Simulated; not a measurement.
BeSnN2:
```yaml
crystal:
  lattice:
    - [1.64552, 0.95004, 5.25472]
    - [-1.64552, 0.95004, 5.25472]
    - [0.00000, -1.90008, 5.25472]
  atoms:
    - { symbol: Sn, position: [0.50000, 0.50000, 0.50000] }
    - { symbol: Be, position: [0.00000, 0.00000, 0.00000] }
    - { symbol: N, position: [0.90299, 0.90299, 0.90299] }
    - { symbol: N, position: [0.09701, 0.09701, 0.09701] }
```

Relaxed with PBEsol.

Task: Give the optical modes at the zone centre with their infrared activity from DFPT, plane-wave PAW PBEsol.

Result: Transverse frequencies, without the LO–TO term; a row sums one degenerate level.

| ω (cm⁻¹) | degeneracy | IR ((D/Å)²/amu) | activity | symmetry |
|---|---|---|---|---|
| 250 | 2 | 1.86 | IR | Eu |
| 372 | 2 | 0.00 | IR-inactive | Eg |
| 386 | 2 | 59.22 | IR | Eu |
| 469 | 1 | 7.74 | IR | A2u |
| 862 | 1 | 0.00 | IR-inactive | A1g |
| 1269 | 1 | 43.10 | IR | A2u |

Space group R-3m. The start of the workflow was typed in or built on a structure type; neither database checked (COD, Materials Project) lists it. Its standing as an ambient phase is unchecked. Symmetry was held in the PBEsol relaxation; of distortions, only those at the zone centre were tested. Spin–orbit coupling is left out wherever it is not named.

Potentials: the earlier of the program's two PAW sets. The files were generated under PBE; for other functionals the program regenerates the frozen cores, and for LDA and PBEsol the local potential too.
